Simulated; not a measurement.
### Question
Monolayer Pt (buckled honeycomb, P-3m1 in the vacuum cell, 2 atoms) is relaxed with DFT-r²SCAN+D4 with PAW potentials. What in-plane lattice and thickness result?

### Answer
a = 4.039 Å; 0.69 Å between the outermost nuclei.

Electronic character: metallic. Work function: 5.27 eV. Magnetic order: ferromagnetic. Net moment: 0.89 μB per atom.

The layer was typed in or built on a layer type; whether it exists free-standing was not checked. The r²SCAN+D4 relaxation kept the symmetry of its start; whether a distortion lowers the energy is not shown. Spin order of the final state: ferromagnetic. Two antiferromagnetic starts lost all or most of their moments and ended higher in energy; this does not prove the ground state. Other orbital occupations within this spin state were not tried. The pairwise dispersion correction was not fitted to metals. Spin–orbit coupling is left out wherever it is not named.

Potentials: the later of the program's two PAW sets.
